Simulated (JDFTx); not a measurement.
- surface = RhBi(0001), Rh outermost, slab composition Rh4Bi3
- bulk = RhBi, P6_3/mmc, lattice of mp-1064554 (not re-optimised)
- slab = 7 atoms in 7 planes, 1x1, 8.5 Å between the outermost planes
- in-plane cell = 4.134 × 4.134 Å, 14.80 Å²
- cell height = 24.5 Å
- sampling = 6×6×1 k mesh, Fermi smearing 0.01 Ha, no spin polarisation

Whether this polymorph is the ambient one wasn't checked.

Level of theory: PBE, GBRV ultrasoft potentials, plane waves to 20/100 Ha; code: a modified build of JDFTx. Vacuum. The outer atoms relax from bulk positions, keeping the cell's symmetry; the lattice is not PBE's own optimum in this code, and that strain can shift the moves by a few hundredths of an ångström. Input:

```
lattice \
  7.8124488448 -3.9062244318 0.0000000000 \
  0.0000000000 6.7657791686 0.0000000000 \
  0.0000000000 0.0000000000 46.2982900533
coords-type Lattice
ion Bi 0.3333333330 0.6666666670 -0.1160602040 0
ion Bi 0.6666666670 0.3333333330 0.0000000000 0
ion Bi 0.3333333330 0.6666666670 0.1160602040 0
ion Rh 0.0000000000 0.0000000000 -0.1740903060 1
ion Rh 0.0000000000 0.0000000000 -0.0580301020 0
ion Rh 0.0000000000 0.0000000000 0.0580301020 0
ion Rh 0.0000000000 0.0000000000 0.1740903060 1
ion-species pseudo/bi_pbe_v1.upf
ion-species pseudo/rh_pbe_v1.4.upf
elec-cutoff 20 100
elec-ex-corr gga-PBE
coulomb-interaction Slab 001
coulomb-truncation-embed 0 0 0
kpoint-folding 6 6 1
elec-smearing Fermi 0.01
lcao-params 10
elec-n-bands 67
electronic-scf nIterations 100 energyDiffThreshold 1e-07
ionic-minimize nIterations 10 energyDiffThreshold 1e-5 knormThreshold 4e-4
dump-name vac.$VAR
dump End State Ecomponents EigStats BandEigs Forces ElecDensity IonicPositions Fillings Kpoints Dtot
```

### Question
How far do the free atoms of the upper face move along the normal, and how much energy is released?

### Answer
Rh (atom 7) -0.13 Å (positive: outward). The free energy falls by 0.135 eV per cell, 73 mJ/m².
